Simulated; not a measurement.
MnS (nearly rock salt, space group No. 166), r²SCAN in a plane-wave PAW code. The conduction-band minimum lies at F, with 3 equivalent valleys. Second derivatives d²E/dk² of the lowest band at one valley (eV·Å²), along Cartesian directions:

| direction | d²E/dk² |
|---|---|
| [100] | 5.582 |
| [010] | 7.643 |
| [001] | 4.020 |
| [110] | 4.824 |
| [101] | 3.177 |
| [011] | 4.899 |

Question: Find the principal effective masses, the density-of-states mass and the conductivity mass.

Answer: Off-diagonal terms follow from H_xy = H[110] − (H_xx + H_yy)/2, and m*/mₑ = 7.620 eV·Å² over each eigenvalue: 0.88, 1.2, 3.2. One valley's DOS mass (m₁m₂m₃)^(1/3) = 1.5, conductivity mass 3/(Σ 1/mᵢ) = 1.3 mₑ.

Question: What effective density of states Nc follows at 300 K for parabolic valleys?

Answer: Nc = 2.509e19 × 3 × (1.5)^(3/2) ≈ 1.4e20 cm⁻³.

Space group R-3m (nearly rock salt). The cell lies within 0.08 Å of space group Fm-3m (rock salt), so the lower symmetry may be a remainder of the relaxation or due to the spin order. The cell was relaxed with r²SCAN under the symmetry of its start, as lowered by the spin order. Spin order of the final state: antiferromagnetic, chosen from 5 collinear starts compared on coarse meshes (ties went to the first, and starts can fall back to one state), not a proven ground state. Other orbital occupations within this spin state were not tried. No Hubbard U is applied. Point labels and valley counts follow the cell and symmetry of the run, lower than the named group.

Potentials: the later of the program's two PAW sets.

Edges and masses are those of Kohn–Sham bands, whose gap is no quasiparticle gap.
